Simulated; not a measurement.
Ti$_{2}$N:
```
CELL_PARAMETERS angstrom
      4.95275     0.00000     0.00000
      0.00000     4.95275     0.00000
      0.00000     0.00000     3.03351
ATOMIC_POSITIONS crystal
  Ti 0.79707 0.20293 0.50000
  Ti 0.20293 0.79707 0.50000
  Ti 0.29707 0.29707 0.00000
  Ti 0.70293 0.70293 0.00000
  N  0.50000 0.50000 0.50000
  N  0.00000 0.00000 0.00000
```

Relaxed with PBE. Special points in fractions of this cell's reciprocal vectors: Γ (0.000, 0.000, 0.000); X (0.000, 0.500, 0.000); M (0.500, 0.500, 0.000); Z (0.000, 0.000, 0.500); R (0.000, 0.500, 0.500); A (0.500, 0.500, 0.500).

Question: List the band energies nearest the Fermi level at these points for the unnamed program at the PBE level (PAW).

Answer: In eV from the Fermi level; about four levels below and three above (degenerate sets whole), none deeper than 8.9 eV; points with the same levels are listed once.

| k | below | above |
|---|---|---|
| Γ | -3.68 -3.31 -1.82 -0.33 | 0.42 0.53 0.90 0.90 |
| X | -1.94 -1.94 -0.86 -0.86 | 1.07 1.07 1.20 1.20 |
| M | -1.38 -1.38 -0.98 -0.98 | 0.95 0.95 1.03 1.03 |
| Z | -1.15 -1.15 -1.14 -1.14 | 1.70 1.70 2.16 2.16 |
| R | -1.12 -1.12 -0.72 -0.72 | 1.34 1.34 2.34 2.34 |
| A | -0.75 -0.75 -0.70 -0.70 | 0.86 0.86 2.16 2.16 |

Space group P4_2/mnm (anti-rutile). The workflow started from a Materials Project entry (that database holds measured and hypothetical structures alike); the Crystallography Open Database files this formula in space group No. 136, but the cells were not matched. Whether it is the stable phase at ambient conditions was not checked. The PBE relaxation kept the symmetry of its start; whether a distortion lowers the energy is not shown. No spin polarisation was allowed.

Potentials: the later of the program's two PAW sets.
